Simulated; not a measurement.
VBiO4 in space group I4_1/amd (No. 141; V on 4b, Bi on 4a, O on 16h) at seven volumes, plane-wave PAW PBEsol, shape and atoms relaxed at each. One row is withheld.

| V (Å³/atom) | P (GPa) | gap on the k-mesh (eV) |
|---|---|---|
| 12.955 | 14.34 | 2.01 |
| 13.382 | 8.64 | 2.20 |
| 13.810 | 3.89 | 2.38 |
| 14.237 | 0.00 | 2.54 |
| 14.664 | -3.16 | 2.69 |
| 15.091 | -5.59 | 2.84 |
| 15.518 | ? | ? |

### Question
Fit the shown pressures and predict the withheld one.

### Answer
Third-order Birch–Murnaghan: P = (3/2)B₀(x^(7/2) − x^(5/2))[1 + (3/4)(B′ − 4)(x − 1)] with x = (V₀/V)^(2/3). Least squares on the six rows gives V₀ = 14.240 Å³/atom, B₀ = 115.2 GPa, B′ = 5.86. At V = 15.518, x = 0.9443 and P = -7.69 GPa. The run itself gave -7.38 GPa.

### Question
Do the same for the gap.

### Answer
A parabola in y = ln(V/V₀) gives E_g = 2.54 + (5.3)y + (-3)y² eV; at y = 0.0859 that is 2.97 eV. The run gave 2.97 eV.

The first step of the workflow began from a Materials Project structure, measured or hypothetical; the Crystallography Open Database files this formula in space group No. 141, but the cells were not matched. It is not the phase usual at ambient conditions (monoclinic clinobisvanite, space group No. 15). The cell was relaxed with PBEsol under the symmetry of its start; whether a distortion lowers the energy is not shown. No spin polarisation was allowed. No Hubbard U is applied. Scalar-relativistic: spin–orbit coupling is off unless named, which matters more the heavier the elements.

Potentials: the later of the program's two PAW sets.
